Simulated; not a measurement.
GaS:
Space group P6₃/mmc (No. 194); a = b = 3.537 Å, c = 15.237 Å, α = β = 90.00°, γ = 120.00°

```csv
atom,site,symmetry,x,y,z
Ga,4f,3m.,0.3333,0.6667,0.1709
S,4f,3m.,0.6667,0.3333,0.1002
```

Relaxed at zero pressure with DFT-LDA with PAW potentials.

### Question
The volume is raised by 9 % and shape and atoms relax at that volume. What pressure results, and how do the axes share the change?

### Answer
-1.0 GPa; a 0.5 %, b 0.5 %, c 7.9 %; the energy rises by 9 meV/atom.

### Question
The gap sampled on the k-mesh is 1.38 eV before. And after?

### Answer
1.88 eV.

### Question
Give the new structure.

### Answer

Space group P6₃/mmc (No. 194); a = 3.554 Å, b = 3.554 Å, c = 16.446 Å, α = 90.00°, β = 90.00°, γ = 120.00°

```
atom  site  symmetry       x       y       z
----  ----  --------  ------  ------  ------
Ga      4f       3m.  0.3333  0.6667  0.1765
S       4f       3m.  0.6667  0.3333  0.1111
```

The phase is kept; no other phase was compared at this pressure.

Space group P6_3/mmc. The LDA relaxation kept the symmetry of its start. A crystal of weakly bound layers computed without a dispersion correction: the cell and the soft elastic constants depend strongly on that. Scalar-relativistic: spin–orbit coupling is off unless named, which matters more the heavier the elements.

Potentials: the later of the program's two PAW sets.
